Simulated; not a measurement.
Relaxation of a generated cell, ZrC built in the AFLOW prototype AB_oC8_65_j_g (as in VIr); 4 atoms in the cell, which starts as Cmmm (No. 65), oS8; a = 5.8243 Å, b = 6.5900 Å, c = 2.7273 Å, α = β = γ = 90.00°. All values below come from PBE (plane waves to 420 eV, PAW, scalar-relativistic). Γ-centred k-mesh 5×5×8 on the run's cell (coarser than for final values), Fermi–Dirac smearing 0.05 eV. This is the first round of the run.

The optimiser's lines from the output (shortened; P is positive under compression):

```
relax step   1: F+E_penalty+E_count = -8867.27229037 eV  Δ(F+E_penalty+E_count) = +0.000e0 eV  max|allowed force component| = 1.847e0 eV/Å  Δτ_max = 0.0000 Å  P = -6.894 GPa  Ω = 52.339 Å³  (7 SCF iters, dr2 threshold 1.00e-7 eV, accepted)
relax step   2: F+E_penalty+E_count = -8868.08664596 eV  Δ(F+E_penalty+E_count) = -8.144e-1 eV  max|allowed force component| = 2.097e-1 eV/Å  Δτ_max = 0.1901 Å  P = -0.985 GPa  Ω = 50.109 Å³  (7 SCF iters, dr2 threshold 4.00e-7 eV, accepted)
relax step   3: F+E_penalty+E_count = -8868.20173794 eV  Δ(F+E_penalty+E_count) = -1.151e-1 eV  max|allowed force component| = 6.837e-1 eV/Å  Δτ_max = 0.0428 Å  P = +2.285 GPa  Ω = 49.264 Å³  (6 SCF iters, dr2 threshold 4.00e-7 eV, accepted)
relax step   4: F+E_penalty+E_count = -8868.23997525 eV  Δ(F+E_penalty+E_count) = -3.824e-2 eV  max|allowed force component| = 8.002e-2 eV/Å  Δτ_max = 0.0387 Å  P = -0.305 GPa  Ω = 49.914 Å³  (6 SCF iters, dr2 threshold 4.00e-7 eV, accepted)
relax step   5: F+E_penalty+E_count = -8868.24495523 eV  Δ(F+E_penalty+E_count) = -4.980e-3 eV  max|allowed force component| = 2.059e-2 eV/Å  Δτ_max = 0.0032 Å  P = -0.439 GPa  Ω = 49.980 Å³  (5 SCF iters, dr2 threshold 4.00e-7 eV, accepted)
relax step   6: F+E_penalty+E_count = -8868.24529161 eV  Δ(F+E_penalty+E_count) = -3.364e-4 eV  max|allowed force component| = 1.856e-2 eV/Å  Δτ_max = 0.0035 Å  P = +0.315 GPa  Ω = 49.883 Å³  (6 SCF iters, dr2 threshold 4.00e-7 eV, accepted)
relax step   7: F+E_penalty+E_count = -8868.24884624 eV  Δ(F+E_penalty+E_count) = -3.555e-3 eV  max|allowed force component| = 2.821e-3 eV/Å  Δτ_max = 0.0021 Å  P = +0.007 GPa  Ω = 49.904 Å³  (6 SCF iters, dr2 threshold 4.00e-7 eV, accepted)
relax step   8: F+E_penalty+E_count = -8868.24936905 eV  Δ(F+E_penalty+E_count) = -5.228e-4 eV  max|allowed force component| = 7.433e-4 eV/Å  Δτ_max = 0.0002 Å  P = +0.023 GPa  Ω = 49.919 Å³  (5 SCF iters, dr2 threshold 4.00e-7 eV, accepted)
relax step   9: F+E_penalty+E_count = -8868.24936175 eV  Δ(F+E_penalty+E_count) = +7.304e-6 eV  max|allowed force component| = 2.479e-5 eV/Å  Δτ_max = 0.0001 Å  P = -0.004 GPa  Ω = 49.925 Å³  (4 SCF iters, dr2 threshold 9.77e-9 eV, accepted)
relax step  10: F+E_penalty+E_count = -8868.24936371 eV  Δ(F+E_penalty+E_count) = -1.962e-6 eV  max|allowed force component| = 1.823e-4 eV/Å  Δτ_max = 0.0000 Å  P = +0.001 GPa  Ω = 49.924 Å³  (5 SCF iters, accepted)
relax step  11: F+E_penalty+E_count = -8868.24909562 eV  Δ(F+E_penalty+E_count) = +2.681e-4 eV  max|allowed force component| = 1.826e-4 eV/Å  Δτ_max = 0.0000 Å  P = -0.015 GPa  Ω = 49.924 Å³  stress off target by 1.82e-1 GPa  SCF on the basis re-selected at this cell (its energy is not comparable with the rows above)  (6 SCF iters)
relax step  12: F+E_penalty+E_count = -8868.24912648 eV  Δ(F+E_penalty+E_count) = -3.086e-5 eV  max|allowed force component| = 1.807e-4 eV/Å  Δτ_max = 0.0000 Å  P = -0.002 GPa  Ω = 49.922 Å³  (4 SCF iters, dr2 threshold 8.27e-8 eV, accepted)
relax step  13: F+E_penalty+E_count = -8868.24912841 eV  Δ(F+E_penalty+E_count) = -1.922e-6 eV  max|allowed force component| = 5.711e-5 eV/Å  Δτ_max = 0.0000 Å  P = +0.000 GPa  Ω = 49.921 Å³  (3 SCF iters, dr2 threshold 2.49e-9 eV, accepted)
relax step  14: F+E_penalty+E_count = -8868.24917165 eV  Δ(F+E_penalty+E_count) = -4.324e-5 eV  max|allowed force component| = 4.082e-5 eV/Å  Δτ_max = 0.0000 Å  P = +0.000 GPa  Ω = 49.921 Å³  stress off target by 1.39e-3 GPa  SCF on the basis re-selected at this cell (its energy is not comparable with the rows above)  (5 SCF iters)
```

From the first to the last row the energy changes by -0.24 eV/atom and the volume by -4.6 %. The last row is marked as not comparable with the walk above it, whose basis was carried along; it does compare with step 1, since both stand on a basis selected at the nominal cutoff for their own cell.

Later rounds, restarted from the end of this one on a renewed k-mesh, logged 9 more steps and released under 0.01 eV/atom more. The final structure after all rounds: P4/mmm (No. 123), tP2; a = b = 3.0511 Å, c = 2.6726 Å, α = β = γ = 90.00°. Between re-selections the logged energies stand on a plane-wave basis carried along with the cell. No spin polarisation in the result.

The run could not lose the symmetry of its start, so the end can be a saddle point.

The relaxed structure here is a generated cell of ZrC: the first start was made by placing the elements on the sites of a structure type, and the end was not matched to a known phase here, so it may be hypothetical. Known forms of ZrC include space group No. 225.
